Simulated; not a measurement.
The relaxed structure here is a generated cell of Ti3Al: the first start was made by placing the elements on the sites of a structure type, and the end was not matched to a known phase here, so it may be hypothetical. Known forms of Ti3Al include space group No. 194.

A relaxed structure of Ti$_{3}$Al. Space group R-3 (No. 148). Computed with PBE (plane waves to 420 eV, PAW, scalar-relativistic).

```cif
data_Al6Ti18
_chemical_formula_sum 'Al6 Ti18'
_space_group_name_H-M_alt 'R-3 :H'
_space_group_IT_number 148
_space_group_name_Hall '-R 3'
_cell_length_a 5.07972
_cell_length_b 5.07972
_cell_length_c 20.14242
_cell_angle_alpha 90.000
_cell_angle_beta 90.000
_cell_angle_gamma 120.000
loop_
_atom_site_label
_atom_site_type_symbol
_atom_site_symmetry_multiplicity
_atom_site_Wyckoff_symbol
_atom_site_fract_x
_atom_site_fract_y
_atom_site_fract_z
_atom_site_occupancy
Al1 Al 6 c 0.00000 0.00000 0.33325 1
Ti1 Ti 18 f 0.00080 0.33452 0.11205 1
```
(The calculation used a cell of 8 atoms; values per cell refer to that cell.)

* **Volume per atom**: 18.75 Å³
* **Density**: 3.78 g/cm³
* **Band gap**: no gap (metallic)
* **Density of states at the Fermi level**: about 0.94 states/eV/atom (0.05 eV Fermi–Dirac broadening, 11×11×11 k-mesh)
* **Shortest distances**: Ti–Ti 2.77 Å; Al–Ti 2.82 Å; Al–Al 2.93 Å
* **k-mesh**: 11×11×11

No spin polarisation in the result.

The run could not lose the symmetry of its start: the end is stationary, and may be a saddle point rather than a minimum.
